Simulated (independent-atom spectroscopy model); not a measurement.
**Data sheet for LaGe from an independent-atom model**

Density 6.638 g/cm³ (from a cell in the Crystallography Open Database); formula mass 212 g/mol; mass fractions La 65.7 %, Ge 34.3 %.

**X-ray fluorescence.** Calculated with the Sherman equation for a thick sample under monochromatic light: primary fluorescence only, ideal detector. Only a fixed set of main lines is modelled (Kα, Kβ; from Sc Lℓ, Lη, Lα, Lβ1-4,6,15, Lγ1-3; from Gd Mα and Mβ, which are rough), and Siegbahn partners within 80 eV are merged at their weighted mean. Lines under 1 keV or 0.3 % are left out.

Conditions: 22.163 keV photons, incidence 30°, take-off 60° from the surface.

| energy (keV) | assignment | relative intensity | depth (μm) |
| --- | --- | --- | --- |
| 4.649 | La Lα1,2 | 6.3 | 3.7 |
| 5.042 | La Lβ1 | 4.5 | 4.4 |
| 5.062 | La Lβ4 | 1.2 | 4.5 |
| 5.143 | La Lβ3 | 1.8 | 4.6 |
| 5.384 | La Lβ2,15 | 1.4 | 5.1 |
| 5.792 | La Lγ1 | 0.51 | 3.0 |
| 6.069 | La Lγ2,3 | 0.40 | 2.6 |
| 9.876 | Ge Kα1,2 | 100.0 | 6.8 |
| 10.980 | Ge Kβ1,3 | 17.6 | 8.3 |
| 11.101 | Ge Kβ2 | 0.39 | 8.5 |

The depth is the 1/e sampling depth of each line in this geometry.

**X-ray optical constants.** Calculated from Henke scattering factors for independent atoms, n = 1 − δ + iβ; rough below about 100 eV and near edges. The attenuation length counts photoabsorption alone, and no critical angle is given where β exceeds 0.3 δ.

```tsv
hν (eV)	δ	β	attenuation length (μm)	critical angle (°)
61.8	3.656e-02	2.320e-02	0.0688	–
91.84	4.150e-03	1.724e-02	0.0623	–
681	1.311e-03	3.746e-04	0.387	2.93
929.7	7.186e-04	4.980e-04	0.213	–
2180	2.254e-04	6.441e-05	0.703	1.22
2293.2	2.051e-04	5.424e-05	0.793	1.16
5414.7	3.326e-05	2.511e-06	7.26	0.467
6720	2.416e-05	4.097e-06	3.58	0.398
8047.8	1.742e-05	2.150e-06	5.70	0.338
9251.7	1.326e-05	1.295e-06	8.24	0.295
```

The total electron density is 1.68 per Å³.

**Electron-excited X-ray lines.** Simulated for a thin foil from relativistic binary-encounter-Bethe cross sections with tabulated yields, Coster-Kronig feeding and branching; no absorption or detector response. Only a fixed set of main lines is modelled (Kα, Kβ; from Sc Lℓ, Lη, Lα, Lβ1-4,6,15, Lγ1-3; from Gd Mα and Mβ, which are rough), and Siegbahn partners within 80 eV are merged at their weighted mean. Lines under 0.5 % are left out.

Conditions: 80 keV beam, spectrum up to 20 keV.

```tsv
energy (keV)	assignment	relative intensity
1.037	Ge Lℓ	4.9
1.068	Ge Lη	1.9
1.188	Ge Lα1,2	100.0
1.219	Ge Lβ1	42.2
1.291	Ge Lβ3,4	5.5
4.121	La Lℓ	3.2
4.529	La Lη	0.99
4.649	La Lα1,2	82.0
5.042	La Lβ1	36.0
5.062	La Lβ4	5.5
5.143	La Lβ3	8.4
5.212	La Lβ6	0.73
5.384	La Lβ2,15	13.4
5.792	La Lγ1	6.0
6.069	La Lγ2,3	3.2
9.876	Ge Kα1,2	66.3
10.980	Ge Kβ1,3	9.5
```
